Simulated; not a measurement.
Input, command and steps of a relaxation.

```yaml
crystal:
  lattice:
    - [6.3909290857, 0.0, 0.0]
    - [0.0, 3.7969889299, 0.0]
    - [0.0, 0.0, 7.3679889069]
  atoms:
    - { symbol: Ta, position: [0.5254548182, 0.25, 0.8371142802] }
    - { symbol: Ta, position: [0.4745451818, 0.75, 0.1628857198] }
    - { symbol: Ta, position: [0.9745451818, 0.75, 0.3371142802] }
    - { symbol: Ta, position: [0.0254548182, 0.25, 0.6628857198] }
    - { symbol: Si, position: [0.7698621768, 0.25, 0.1254119037] }
    - { symbol: Si, position: [0.2301378232, 0.75, 0.8745880963] }
    - { symbol: Si, position: [0.7301378232, 0.75, 0.6254119037] }
    - { symbol: Si, position: [0.2698621768, 0.25, 0.3745880963] }
    - { symbol: Pt, position: [0.6533087401, 0.25, 0.4309937334] }
    - { symbol: Pt, position: [0.3466912599, 0.75, 0.5690062666] }
    - { symbol: Pt, position: [0.8466912599, 0.75, 0.9309937334] }
    - { symbol: Pt, position: [0.1533087401, 0.25, 0.0690062666] }
basis:
  ecutwfc: 420
kpoints:
  mp_grid: { grid: [6, 10, 6] }
hamiltonian:
  xc: pbe
scf:
  occupations: { method: gaussian, width: 0.1 }
output:
  forces: true
  stress: true
  eigenvalues: true
relax:
  adjacent_minimum: "off"
  f_tol: 0.01
  max_steps: 30
  cell: { stress_tol: 0.1, fix: [volume] }
```

```bash
dft run input.yaml --threads 2 --pin off --max-ram 5120MiB --backend cpu --events-out ev --progress --plain --runs-dir out
```

These are results of an electronic-structure code, DFT PBE, scalar-relativistic, plane waves, PAW, not measurements.

The volume is held at 0.97 times that of the relaxed cell.

Of 6 frames 5 are shown, positions in Å and forces in eV/Å; the SCF threshold varies from step to step. Steps run on the plane waves of an earlier cell, with a Pulay correction in the pressure. The basis is chosen afresh for the last frame, the zero of the energies, and at times for earlier ones too; energy and pressure step there, also at an unchanged geometry.

```xyz
12
Lattice="6.3909 0.0000 0.0000 0.0000 3.7970 0.0000 0.0000 0.0000 7.3680" Properties=species:S:1:pos:R:3:forces:R:3 pbc="T T T" step=1 free_energy_over_end_meV_per_atom=0.29 pressure_GPa=7.50
Ta    3.3581    0.9492    6.1678   -0.0091    0.0000   -0.0891
Ta    3.0328    2.8477    1.2001    0.0091    0.0000    0.0891
Ta    6.2282    2.8477    2.4839    0.0091    0.0000   -0.0891
Ta    0.1627    0.9492    4.8841   -0.0091    0.0000    0.0891
Si    4.9201    0.9492    0.9240   -0.0129    0.0000    0.0206
Si    1.4708    2.8477    6.4440    0.0129    0.0000   -0.0206
Si    4.6663    2.8477    4.6080    0.0129    0.0000    0.0206
Si    1.7247    0.9492    2.7600   -0.0129    0.0000   -0.0206
Pt    4.1753    0.9492    3.1756   -0.0583    0.0000    0.0498
Pt    2.2157    2.8477    4.1924    0.0583    0.0000   -0.0498
Pt    5.4111    2.8477    6.8596    0.0583    0.0000    0.0498
Pt    0.9798    0.9492    0.5084   -0.0583    0.0000   -0.0498
12
Lattice="6.3813 0.0000 0.0000 0.0000 3.8005 0.0000 0.0000 0.0000 7.3723" Properties=species:S:1:pos:R:3:forces:R:3 pbc="T T T" step=2 free_energy_over_end_meV_per_atom=0.24 pressure_GPa=7.21
Ta    3.3575    0.9501    6.1527   -0.0105    0.0000    0.1332
Ta    3.0238    2.8504    1.2196    0.0105    0.0000   -0.1332
Ta    6.2144    2.8504    2.4665    0.0105    0.0000    0.1332
Ta    0.1669    0.9501    4.9057   -0.0105    0.0000   -0.1332
Si    4.9040    0.9501    0.9281   -0.0542    0.0000   -0.0478
Si    1.4772    2.8504    6.4442    0.0542    0.0000    0.0478
Si    4.6679    2.8504    4.6143    0.0542    0.0000   -0.0478
Si    1.7134    0.9501    2.7580   -0.0542    0.0000    0.0478
Pt    4.1632    0.9501    3.1854    0.0467    0.0000    0.0229
Pt    2.2180    2.8504    4.1869   -0.0467    0.0000   -0.0229
Pt    5.4087    2.8504    6.8715   -0.0467    0.0000    0.0229
Pt    0.9726    0.9501    0.5007    0.0467    0.0000   -0.0229
12
Lattice="6.3820 0.0000 0.0000 0.0000 3.8013 0.0000 0.0000 0.0000 7.3700" Properties=species:S:1:pos:R:3:forces:R:3 pbc="T T T" step=3 free_energy_over_end_meV_per_atom=0.02 pressure_GPa=7.30
Ta    3.3565    0.9503    6.1606    0.0062    0.0000    0.0087
Ta    3.0255    2.8510    1.2094   -0.0062    0.0000   -0.0087
Ta    6.2165    2.8510    2.4756   -0.0062    0.0000    0.0087
Ta    0.1655    0.9503    4.8944    0.0062    0.0000   -0.0087
Si    4.9062    0.9503    0.9286   -0.0216    0.0000   -0.0115
Si    1.4757    2.8510    6.4414    0.0216    0.0000    0.0115
Si    4.6667    2.8510    4.6136    0.0216    0.0000   -0.0115
Si    1.7152    0.9503    2.7564   -0.0216    0.0000    0.0115
Pt    4.1651    0.9503    3.1851   -0.0025    0.0000   -0.0018
Pt    2.2169    2.8510    4.1849    0.0025    0.0000    0.0018
Pt    5.4079    2.8510    6.8701    0.0025    0.0000   -0.0018
Pt    0.9741    0.9503    0.4999   -0.0025    0.0000    0.0018
12
Lattice="6.3837 0.0000 0.0000 0.0000 3.8002 0.0000 0.0000 0.0000 7.3701" Properties=species:S:1:pos:R:3:forces:R:3 pbc="T T T" step=4 free_energy_over_end_meV_per_atom=0.00 pressure_GPa=7.30
Ta    3.3582    0.9501    6.1612   -0.0022    0.0000    0.0013
Ta    3.0255    2.8502    1.2089    0.0022    0.0000   -0.0013
Ta    6.2173    2.8502    2.4762    0.0022    0.0000    0.0013
Ta    0.1663    0.9501    4.8939   -0.0022    0.0000   -0.0013
Si    4.9062    0.9501    0.9281   -0.0107    0.0000   -0.0034
Si    1.4774    2.8502    6.4420    0.0107    0.0000    0.0034
Si    4.6692    2.8502    4.6131    0.0107    0.0000   -0.0034
Si    1.7144    0.9501    2.7569   -0.0107    0.0000    0.0034
Pt    4.1652    0.9501    3.1847   -0.0002    0.0000    0.0027
Pt    2.2184    2.8502    4.1854    0.0002    0.0000   -0.0027
Pt    5.4103    2.8502    6.8698    0.0002    0.0000    0.0027
Pt    0.9734    0.9501    0.5003   -0.0002    0.0000   -0.0027
12
Lattice="6.3822 0.0000 0.0000 0.0000 3.8015 0.0000 0.0000 0.0000 7.3692" Properties=species:S:1:pos:R:3:forces:R:3 pbc="T T T" step=6 free_energy_over_end_meV_per_atom=0.00 pressure_GPa=7.29
Ta    3.3574    0.9504    6.1596    0.0044    0.0000   -0.0009
Ta    3.0248    2.8512    1.2096   -0.0044    0.0000    0.0009
Ta    6.2159    2.8512    2.4750   -0.0044    0.0000   -0.0009
Ta    0.1663    0.9504    4.8942    0.0044    0.0000    0.0009
Si    4.9033    0.9504    0.9273    0.0027    0.0000    0.0013
Si    1.4789    2.8512    6.4420   -0.0027    0.0000   -0.0013
Si    4.6700    2.8512    4.6119   -0.0027    0.0000    0.0013
Si    1.7122    0.9504    2.7574    0.0027    0.0000   -0.0013
Pt    4.1639    0.9504    3.1847   -0.0003    0.0000   -0.0006
Pt    2.2183    2.8512    4.1845    0.0003    0.0000    0.0006
Pt    5.4094    2.8512    6.8693    0.0003    0.0000   -0.0006
Pt    0.9728    0.9504    0.4999   -0.0003    0.0000    0.0006
```

It took 4.7 min on 2 threads of Arm Neoverse V2, on a shared host, peak memory 1.2 GiB.

Spin–orbit coupling is left out, which can shift energies with elements as heavy as these.